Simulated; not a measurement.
# Fields on a plane of Sc(AlC)3 (space group P6_3/mmc)

```xyz
14
Lattice="3.3429 0.0000 0.0000 -1.6714 2.8950 0.0000 0.0000 0.0000 16.6356" Properties=species:S:1:pos:R:3 pbc="T T T"
Sc     0.0000     0.0000     8.3178
Sc     0.0000     0.0000     0.0000
Al     1.6714     0.9650    14.4951
Al     0.0000     1.9300     6.1773
Al     0.0000     1.9300     2.1405
Al     1.6714     0.9650    10.4583
Al     1.6714     0.9650     4.1589
Al     0.0000     1.9300    12.4767
C      1.6714     0.9650    12.4767
C      0.0000     1.9300     4.1589
C      0.0000     1.9300    15.2073
C      1.6714     0.9650     6.8895
C      0.0000     1.9300     9.7460
C      1.6714     0.9650     1.4282
```

The slice is a (0001) plane (indices of the conventional cell) through the point (0.333, 0.667, 0.750) (fractional), spanned by u = [110] and v = [1 -1 0] in vectors of this cell: u (3.34 Å) and v (5.79 Å, at 90° to u). It covers one period; positions are fractions (u, v).

Atoms on it: Al at (0.00, 0.00); Al at (0.50, 0.50); C at (0.00, 0.33); C at (0.50, 0.83).

The numbers are results of PBEsol (plane waves to 420 eV, PAW, scalar-relativistic), not measurements. k mesh 9×9×2. These are valence fields of a PAW run, semicore shells included where kept as valence: close to a nucleus they are smooth pseudo fields. Sc(AlC)3 is run without spin polarisation. Sc(AlC)3 was relaxed with its symmetry unable to fall. The relaxation of Sc(AlC)3 began in P6_3mc and ended in this group.

```
|xxxxxxxx    ..xxxxxx..    xxxxxx|
|xxxxxxxx    xxxxxxxxxx    xxxxxx|
|xxxxxx    xxxxxxxxxxxxxx    xxxx|
|          xxxxxxxxxxxxxx        |
|    ::==..xxxxxxxxxxxxxx..==::  |
|++++****--xxxxxxxxxxxxxx--****++|
|%%%%%%%%**xxxxxxxxxxxxxx**%%%%%%|
|@@@@@@@@##==  xxxxxx  ==##@@@@@@|
|@@@@@@%%**==..      ..==**%%@@@@|
|@@@@%%##==              ==##%%@@|
|@@@@##==    xxxxxxxxxx    ==##@@|
|@@%%**::  xxxxxxxxxxxxxx  ::**%%|
|%%%%**    xxxxxxxxxxxxxx    **%%|
|****==    xxxxxxxxxxxxxx    ==**|
|xxxx..    xxxxxxxxxxxxxx    ..xx|
|xxxxxx    xxxxxxxxxxxxxx    xxxx|
|xxxxxxxx    xxxxxxxxxx    xxxxxx|
|xxxxxxxx                  xxxxxx|
|xxxxxxxx..==::      ::==..xxxxxx|
|xxxxxxxx--****++++++****--xxxxxx|
|xxxxxxxx**%%%%%%%%%%%%%%**xxxxxx|
|xxxx  ==##@@@@@@@@@@@@@@##==  xx|
|    ..==**%%@@@@@@@@@@%%**==..  |
|        ==##%%@@@@@@%%##==      |
|xxxxxx    ==##@@@@@@##==    xxxx|
|xxxxxxxx  ::**%%@@%%**::  xxxxxx|
|xxxxxxxx    **%%%%%%**    xxxxxx|
|xxxxxxxx    ==******==    xxxxxx|
```
Scale: ten equal steps from 1.00 (start of ' ') to 9.14 (end of '@'), in the order ' .:-=+*#%@'. Values: electrostatic potential energy of an electron, from the cell's mean, in eV. The map has 16 points along u (two characters each, u = 0 at the left) and 28 along v (v = 0 in the bottom row). Points within 0.8 Å of a nucleus are blanked (x), as the pseudised field means little there. Values under 1 eV are set to 1. The zero, the cell's mean, hangs on the PAW cores.

```
v \ u  0.00  0.12  0.25  0.38  0.50  0.62  0.75  0.88
-----  ----  ----  ----  ----  ----  ----  ----  ----
0.86   -0.8  -0.5  -0.1   0.2   0.3   0.2  -0.1  -0.5
0.71   -1.1  -0.9  -0.5  -0.1   0.0  -0.1  -0.5  -0.9
0.57   -0.8  -0.8  -0.7  -0.9  -1.0  -0.9  -0.7  -0.8
0.43    0.1   0.0  -0.2  -0.7  -1.1  -0.7  -0.2   0.0
0.29    0.3   0.2  -0.2  -0.7  -0.9  -0.7  -0.2   0.2
0.14   -0.3  -0.4  -0.7  -1.0  -1.2  -1.0  -0.7  -0.4
0.00   -1.2  -1.0  -0.5  -0.4  -0.4  -0.4  -0.5  -1.0
```

Values: log₁₀ of the valence density in e/Å³. The scale is logarithmic, as a density can span decades between atoms and voids.

| Property | Value |
|---|---|
| Density on the Al–C line (1.93 Å) at its midpoint | 0.66 e/Å³ |
| ELF at that point | 0.9 |
| ELF maximum in the middle third of the Al–C line | 0.89, 1.0 Å from Al |
